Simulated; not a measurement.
Monolayer Ti$_{2}$CO$_{2}$ (M2XT2 MXene (fcc sites)-type, P-3m1 in the vacuum cell, 5 atoms) under equal strain ε along x and y, atoms relaxed, the unnamed program at the PBE level (PAW). Strained cells keep size and symmetry, so buckling is not allowed; words on stability below refer to the unstrained layer.

```json
[
 {"ε (%)": "-4", "tension xx (N/m)": "?"},
 {"ε (%)": "-2", "tension xx (N/m)": "-7.59"},
 {"ε (%)": "0", "tension xx (N/m)": "0.00"},
 {"ε (%)": "2", "tension xx (N/m)": "6.52"},
 {"ε (%)": "4", "tension xx (N/m)": "12.07"}
]
```

Task: Fit the shown tensions and predict the withheld one.

Result: A parabola gives σ = -0.01 + 353.0ε + (-1275)ε² N/m, whose slope estimates C11 + C12. At ε = -0.04 that is -16.17 N/m. The run itself gave -16.07 N/m.

The layer was typed in or built on a layer type; whether it exists free-standing was not checked. The PBE relaxation kept the symmetry of its start; its stability against distortions is not shown here. No spin polarisation was allowed.

Potentials: the earlier of the program's two PAW sets.
